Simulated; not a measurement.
# Defects and dopants in YbSn

Calculated with a plane-wave PAW code (scalar-relativistic, PAW set soft_2), not measured. The host crystal, relaxed (Kohn–Sham gap 0.00 eV):

```
Yb Sn
1.0
     3.49033    0.00000    0.00000
     0.00000    3.49033    0.00000
     0.00000    0.00000    4.42691
Yb Sn
1 1
Direct
  0.00000 0.00000 0.00000
  0.50000 0.50000 0.50000
```

Atoms are relaxed in small periodic supercells at the host's cell. Formation energies are those of the neutral defect, with atoms from and to the elements' standard states and no corrections; they are left out where an element with a U changes, an open 4f shell is known to end too high at times, atoms moved far or the cell holds a carrier in a band. Distances are those to the atoms of the nearest element, out to 1.25 times the shortest (mean and range); atoms of other elements can lie among them. They are left out where the atom moved off its site or the cell is too small to hold the shell. Moments under 0.05 μB aren't shown.

```csv
defect,method,host atoms,formation energy (eV),moment on the added atom (μB),"nearest element, host → defect (Å)",notes
Yb on a Sn site + Sn on a Yb site,PBE,32,–,–,8 Yb: 3.32 → 3.47 (3.40 to 3.56),c d
Ca on a Yb site,PBE,32,–,–,8 Sn: 3.32 → 3.34 (3.33 to 3.36),c d
Gd on a Yb site,PBE,32,-0.15,7.10,8 Sn: 3.32 → 3.32,a b e
Yb vacancy,PBE,32,?,–,?,b
```

Notes: a, Gd without a U keeps its half-filled shell, but its 4f levels lie too near the Fermi level; b, atoms kept the symmetry of the start, so a distorted state could lie lower; c, most atoms moved far, the host may distort by itself; d, one start alone; e, open f or d shells may hold a state above the lowest.

Question: Fill in the withheld row.

Answer: formation energy (eV): 1.49; nearest element, host → defect (Å): 8 Sn: 3.32 → 3.31.

Caveats: 4f shell without a U, which puts 4f levels too near the Fermi level; small cells.

Wall times, where recorded: PBE cell relaxation (4 runs, 2 atoms), 2.3 to 6.8 s each; PBE single point (4 runs, 32 atoms), 10 to 32 s each; PBE relaxation (4 runs, 31 to 32 atoms), 97 s to 17 min each. They ran on 8 threads of various AMD EPYC, Arm Neoverse and Intel Xeon processors. Launch command: `dft run input.yaml --threads 8 --pin off --max-ram 14336MiB --backend cpu --events-out ev --progress --plain --runs-dir out`. This isn't a like-for-like benchmark. The machines were shared with other jobs. The program was a development build.
